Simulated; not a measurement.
# Is this CdS₅ stable against decomposition?

Computed with DFT PBE, scalar-relativistic, plane waves, PAW. Settings: cutoff 420 eV, Γ-centred meshes spaced at most about 0.3 Å⁻¹, and about 0.25 Å⁻¹ or finer for metals (2π included), Gaussian smearing. No spin polarisation.

The zero of energy is the elements' standard structures at the same level; no fitted shifts are applied.

All energies are static (0 K, no zero-point motion). The reference form of S is held partly by dispersion forces, which this level lacks.

The competitors are the elements and 3 reference phases of this chemical system (from databases or known types: Cd2S, CdS, CdS2), relaxed at the same level; other known phases may be missing.

The candidate was reached from: LaCo5 type (P6/mmm).

```
Cd S
1.0
     6.66882    0.00000    0.00000
    -3.33441    5.77537    0.00000
     0.00000    0.00000    3.19401
Cd S
1 5
Direct
  0.00000 0.00000 0.00000
  0.33333 0.66667 0.00000
  0.66667 0.33333 0.00000
  0.50000 0.00000 0.50000
  0.50000 0.50000 0.50000
  0.00000 0.50000 0.50000
```

Task: Where does it stand against these competitors?

Result: Not stable. Its formation energy is 0.610 eV/atom. The lowest competing mixture at this composition is this:

| phase | space group | source | share of atoms | ΔE_f (eV/atom) |
| --- | --- | --- | --- | --- |
| S | - | element | 0.6667 | -0.0011 |
| CdS | P6_3mc (No. 186) | COD | 0.3333 | -0.660 |

The lowest database cell of S (-0.0011) lies slightly below the reference, hence the non-zero entry.

The mixture lies at -0.221 eV/atom, and the candidate lies 0.83 eV/atom above it. The candidate matches no cell in the subsets of the Crystallography Open Database and the Materials Project at hand. The margin is far too high for a likely synthesis.
